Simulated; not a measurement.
Input file for the unnamed code:

Unnamed-code input:
```yaml
crystal:
  lattice:
    - [4.9786601354, 0.0, 0.0]
    - [-2.4893300677, 4.311646154, 0.0]
    - [0.0, 0.0, 2.8682334953]
  atoms:
    - { symbol: Ti, position: [0.6666666667, 0.3333333333, 0.5] }
    - { symbol: Ti, position: [0.3333333333, 0.6666666667, 0.5] }
    - { symbol: Ti, position: [0.0, 0.0, 0.0] }
    - { symbol: O, position: [0.6057030335, 0.6057030335, 0.0] }
    - { symbol: O, position: [0.0, 0.3942969665, 0.0] }
    - { symbol: O, position: [0.3942969665, 0.0, 0.0] }
kpoints:
  mp_grid: { grid: [10, 10, 14] }
hamiltonian:
  xc: r2scan
  pseudopotentials: { paw: { folder: ./paw }, kind: paw }
scf:
  occupations: { method: gaussian, width: 0.05 }
relax:
  f_tol: 0.01
  max_steps: 60
  cell: { stress_tol: 0.03 }
output: { eigenvalues: true }
```

Output (shortened):

```
Relaxation: its limit of steps is 60 (relax.max_steps)
Pseudopotentials: kind: paw
Pseudopotential: Ti, paw, valence charge 12
Pseudopotential: O, paw, valence charge 6
Functional definition: r2SCAN
Crystal: 6 atoms, lattice volume = 61.570 Å³
Basis set: ecut = 500 eV, 1565 PW (Γ), exchange–correlation on 160×160×96 points (64 copies of the dense FFT grid, shifted against one another)
Bands: 33, of which v1, the nominal top of the filled ones, is band 27 counted from 1 (26 counted from 0)
Symmetry: 12 space group operations
Space group: P-62m (ITA 189), of the structure as read, at distance tolerance 3.9e-5 Å
k-points: 112 of 1400 (time reversal used)
PAW frozen core: Ti, regenerated for the run's functional
PAW frozen core: O, regenerated for the run's functional
Initial density: superposition of atomic densities (chi_scale 0.1, normalization cell, long waves kept (reshape's long-wave potential 0.02 eV rms))
Initial wavefunctions: pseudopotential atomic-orbital guess
Eigensolver: davidson
Functional: x = r2scan, c = r2scan; τ floored in thin density (d = 2e-4 eV/Å³)
SCF iter   1: F=—  HF=-9227.734553 eV  |F-HF|=—  |Δ(HF+E_count)|=         —  Δρ=9.08e-2  dr2=8.36e0  dr2_τ=2.24e-1  ethr=3.10e-3  ⟨swp⟩=5.2  Hψ=12278  notcnv=0
all-band conjugate gradients solve this SCF's bands
preconditioner: auto → Resta (q_TF=auto, 2.669 Å⁻¹)
SCF iter   2: F=—  HF=-9228.177137 eV  |F-HF|=—  |Δ(HF+E_count)|=   4.43e-1  Δρ=7.85e-2  dr2=5.33e0  dr2_τ=4.39e-1  ethr=3.10e-3  ⟨swp⟩=2.6  Hψ=8011  notcnv=0  defer=165
preconditioner: auto → Kerker (q_TF=auto, 2.669 Å⁻¹)
SCF iter   3: F=—  HF=-9227.767636 eV  |F-HF|=—  |Δ(HF+E_count)|=   4.10e-1  Δρ=2.64e-2  dr2=3.11e-1  dr2_τ=1.77e-2  ethr=3.10e-3  ⟨swp⟩=2.0  Hψ=5143  notcnv=0  defer=170
SCF iter   4: F=—  HF=-9227.904379 eV  |F-HF|=—  |Δ(HF+E_count)|=   1.37e-1  Δρ=1.40e-2  dr2=1.30e-1  dr2_τ=4.81e-3  ethr=5.76e-4  ⟨swp⟩=2.5  Hψ=4813  notcnv=0  defer=175
SCF iter   5: F=—  HF=-9227.937891 eV  |F-HF|=—  |Δ(HF+E_count)|=   3.35e-2  Δρ=3.35e-3  dr2=8.52e-3  dr2_τ=3.95e-4  ethr=2.41e-4  ⟨swp⟩=2.6  Hψ=5889  notcnv=0  defer=176
SCF iter   6: F=—  HF=-9227.939002 eV  |F-HF|=—  |Δ(HF+E_count)|=   1.11e-3  Δρ=1.77e-3  dr2=2.53e-3  dr2_τ=1.35e-4  ethr=1.58e-5  ⟨swp⟩=2.0  Hψ=5199  notcnv=0  defer=176
SCF iter   7: F=—  HF=-9227.938778 eV  |F-HF|=—  |Δ(HF+E_count)|=   2.23e-4  Δρ=3.25e-4  dr2=6.99e-5  dr2_τ=3.28e-6  ethr=4.68e-6  ⟨swp⟩=2.0  Hψ=4436  notcnv=0  defer=176
SCF iter   8: F=—  HF=-9227.938808 eV  |F-HF|=—  |Δ(HF+E_count)|=   2.91e-5  Δρ=1.85e-4  dr2=3.66e-5  dr2_τ=1.06e-6  ethr=1.30e-7  ⟨swp⟩=2.2  Hψ=5657  notcnv=0  defer=176
SCF iter  10: F=-9227.938806 eV  HF=-9227.938806 eV  |F-HF|=3.91e-8  |Δ(HF+E_count)|=   3.67e-8  Δρ=8.11e-6  dr2=6.31e-8  dr2_τ=2.67e-9  ethr=1.85e-10  ⟨swp⟩=9.1  Hψ=15684  notcnv=0
SCF 1 converged in 10 iterations: F = -9227.938806 eV  dr2 = 6.31e-8
relax step   1: F+E_penalty+E_count = -9227.93880573 eV  Δ(F+E_penalty+E_count) = +0.000e0 eV  max|allowed force component| = 2.143e-4 eV/Å  Δτ_max = 0.0000 Å  P = -0.011 GPa  Ω = 61.570 Å³  (10 SCF iters, dr2 threshold 1.00e-7 eV, accepted)
Crystal: 6 atoms, lattice volume = 61.570 Å³
Initial density: handed on by an earlier stage of this run
Initial wavefunctions: pseudopotential atomic-orbital guess (no wavefunctions were taken with the density)
iter 1 solved again at ethr=6.72e-8 eV; its pass at ethr=3.10e-3 eV (dr2=3.63e-5 eV) is discarded
SCF iter   1: F=—  HF=-9227.938800 eV  |F-HF|=—  |Δ(HF+E_count)|=         —  Δρ=8.08e-6  dr2=6.47e-8  dr2_τ=2.80e-9  ethr=6.72e-8  ⟨swp⟩=3.1  Hψ=22223  notcnv=0
preconditioner: auto → Kerker (q_TF=auto, 2.669 Å⁻¹)
SCF iter   2: F=—  HF=-9227.938806 eV  |F-HF|=—  |Δ(HF+E_count)|=   5.64e-6  Δρ=5.72e-6  dr2=2.78e-8  dr2_τ=2.13e-9  ethr=1.20e-10  ⟨swp⟩=2.0  Hψ=5093  notcnv=0
SCF iter   3: F=—  HF=-9227.938806 eV  |F-HF|=—  |Δ(HF+E_count)|=  4.97e-10  Δρ=2.97e-6  dr2=5.81e-9  dr2_τ=2.09e-10  ethr=5.14e-11  ⟨swp⟩=2.0  Hψ=3975  notcnv=0
SCF iter   4: F=—  HF=-9227.938806 eV  |F-HF|=—  |Δ(HF+E_count)|=   2.56e-9  Δρ=9.67e-7  dr2=6.44e-10  dr2_τ=3.23e-11  ethr=1.08e-11  ⟨swp⟩=2.0  Hψ=4895  notcnv=0
SCF iter   5: F=—  HF=-9227.938806 eV  |F-HF|=—  |Δ(HF+E_count)|=  2.91e-10  Δρ=2.53e-7  dr2=3.85e-11  dr2_τ=1.93e-12  ethr=1.19e-12  ⟨swp⟩=2.0  Hψ=5070  notcnv=0
SCF iter   6: F=-9227.938806 eV  HF=-9227.938806 eV  |F-HF|=3.64e-12  |Δ(HF+E_count)|=  1.64e-11  Δρ=1.23e-7  dr2=5.55e-12  dr2_τ=8.48e-13  ethr=1.00e-12  ⟨swp⟩=5.4  Hψ=15021  notcnv=0
SCF 2 converged in 6 iterations: F = -9227.938806 eV  dr2 = 5.55e-12
relax step   2: F+E_penalty+E_count = -9227.93880577 eV  Δ(F+E_penalty+E_count) = -4.194e-8 eV  max|allowed force component| = 1.468e-4 eV/Å  Δτ_max = 0.0000 Å  P = -0.010 GPa  Ω = 61.570 Å³  stress off target by 2.03e-2 GPa  SCF on the basis re-selected at this cell (its energy is not comparable with the rows above)  (6 SCF iters)
basis re-selected at this cell: Δ(F+E_penalty+E_count) = -4.194e-8 eV, ΔP = +0.000 GPa vs the last step
the relaxation is at rest under the 12 symmetry operations that the run kept from its start: a minimum is not shown …
SCF converged after 6 iterations
Free energy (F): -9227.938806 eV
Harris-Foulkes:  -9227.938806 eV  (|F-HF|=3.64e-12)
Internal energy: -9227.937849 eV  (E = F + TS)
E sigma→0 (E₀):  -9227.938327 eV
Entropy (-TS):   -0.000957 eV (-0.160 meV/atom)
Fermi energy:    16.133969 eV
--- Per-component energies (eV) ---
  E_band       = -417.743852
  E_kinetic    = 1360.166447
  E_local      = -3159.941618  (includes V_loc(G=0)·N_el)
  E_nonlocal   = 334.992291
  E_hartree    = 1230.995985
  E_xc         = -553.926507
  E_vxc        = -794.617858  (∫ρ·V_xc dr)
  E_paw        = -3645.465445  (= ΣΔE_a)
  E_vpaw       = -670.586370  (= ΣTr[D̂ρ^β])
  E_aug_tail   = 0.000728  (compensation charges beyond the density's cutoff)
  E_vtau       = 50.250557  (kinetic-family band-sum trace: ∫τ·v_τ [+ j·A + Jᵃ·Aᵃ] dr)
  E_ewald      = -4793.903537
  E_core_change = -0.856192  (= ΣΔE_core)
  E_smearing   = -0.000957  (= −TS)
  E_closure    = 0.000000  (closes the sum)
  Σ components = -9227.938806   (vs F -9227.938806, Δ=0.00e0)
  [band-id]    e_kinetic+e_local+e_nonlocal+2·e_hartree+e_vxc+e_vpaw+e_augmentation_tail+e_vtau = -417.743854   (vs E_band -417.743852, Δ=-2.08e-6)
--- Forces (eV/Å), atoms counted from 1 ---
  atom   1  Ti     0.00000000     0.00000000     0.00000000
  atom   2  Ti     0.00000000     0.00000000     0.00000000
  atom   3  Ti     0.00000000     0.00000000     0.00000000
  atom   4  O      0.00007340     0.00012714     0.00000000
  atom   5  O      0.00007340    -0.00012714     0.00000000
  atom   6  O     -0.00014681     0.00000000     0.00000000
  max |Σ_I F_I| component: 1.37e-16 eV/Å
--- Stress (GPa, compression-positive) ---
       -0.020345       0.000000       0.000000
        0.000000      -0.020345       0.000000
        0.000000       0.000000       0.009470
  P = ⅓ Tr σ = -0.0104 GPa (-0.104 kbar)
  The stress holds the Pulay correction. Without it, at fixed plane waves, as pw.x and ABINIT print it: P = -0.1811 GPa
  The stress includes an estimate of the error left by incomplete SCF convergence (largest component  0.0000 GPa …
--- Band table (eV; the first three rows and the last of 112) ---
  k-point 0: bands = ["-44.6399", "-44.5586", "-44.1122", "-20.0710", "-20.0710", "-19.7678", "-19.7678", "-19.7208", "-19.6269", "-19.4542", "-19.4542", "-18.8992", "-7.3634", "-5.8261", "-5.8261", "6.4019", "8.0447", "8.0447", "9.0257", "9.0257", "9.1678", "9.8565", "9.8565", "10.1710", "12.4158", "15.2076", "15.2555", "15.2555", "16.6044", "16.6044", "16.9789", "16.9789", "17.2732"]
  k-point 1: bands = ["-44.6369", "-44.5560", "-44.1098", "-20.0634", "-20.0634", "-19.7621", "-19.7621", "-19.7530", "-19.6509", "-19.4548", "-19.4548", "-18.9205", "-7.3103", "-5.8375", "-5.8375", "6.4904", "8.0089", "8.0089", "8.9842", "8.9842", "9.1978", "9.8351", "9.8351", "9.8753", "12.7161", "15.1765", "15.1765", "15.3284", "16.7085", "16.7085", "17.0328", "17.0328", "17.3113"]
  k-point 2: bands = ["-44.6288", "-44.5488", "-44.1033", "-20.0422", "-20.0422", "-19.8425", "-19.7459", "-19.7459", "-19.7176", "-19.4570", "-19.4570", "-18.9799", "-7.1609", "-5.8698", "-5.8698", "6.7409", "7.9047", "7.9047", "8.8709", "8.8709", "9.1066", "9.4160", "9.7861", "9.7861", "13.3860", "15.0060", "15.0060", "15.6800", "16.8986", "16.8986", "17.1363", "17.1363", "17.4206"]
  k-point 111: bands = ["-44.5482", "-44.5388", "-44.0650", "-20.2628", "-20.2236", "-19.9654", "-19.7923", "-19.7482", "-19.5855", "-19.4805", "-19.4718", "-19.3016", "-6.2535", "-6.0380", "-6.0306", "7.2299", "7.4194", "7.6231", "7.6506", "7.9716", "8.2485", "8.7921", "9.9646", "10.0816", "14.4026", "14.5073", "14.8061", "17.2829", "17.4067", "17.5648", "17.6630", "17.6898", "18.1049"]
  band table: 33 of 33 bands, residual norms ≤ 1.0e-3 eV
--- Relaxed structure (1 steps of the walk, 1 accepted, 1 SCFs on fresh bases) ---
  F+E_penalty+E_count = -9227.93880577 eV   max|allowed force component| = 1.468e-4 eV/Å   (the final SCF, on the basis selected at the relaxed cell)
to start a new deck from the relaxed geometry:
  cell:  # Å, volume = 61.5701 Å³
    - [4.978660135362315, 0.0, 0.0]
    - [-2.4893300676811574, 4.311646154032637, 0.0]
    - [0.0, 0.0, 2.8682334953]
  atoms:
    - { symbol: Ti, position: [0.6666666666666666, 0.33333333333333326, 0.5] }
    - { symbol: Ti, position: [0.33333333333333326, 0.6666666666666666, 0.5] }
    - { symbol: Ti, position: [0.0, 0.0, 0.0] }
    - { symbol: O, position: [0.6057030335, 0.6057030334999999, 0.0] }
    - { symbol: O, position: [-2.7755575615628914e-17, 0.39429696649999996, 0.0] }
    - { symbol: O, position: [0.3942969665, 0.0, 0.0] }
```

Cost: around 100 core-seconds (rough) on shared cores.

The workflow started from a Materials Project entry (that database holds measured and hypothetical structures alike); the Crystallography Open Database copy checked does not list it. COD files the formula under space group No. 12, 225, so this cell is another polymorph or a model. Its standing as an ambient phase is unchecked. The cell was relaxed with r²SCAN under the symmetry of its start; its stability against distortions is not shown here. The run is not spin-polarised.

Potentials: the earlier of the program's two PAW sets. The files were generated under PBE; for other functionals the program regenerates the frozen cores, and for LDA and PBEsol the local potential too.

The unnamed code is a plane-wave DFT program.
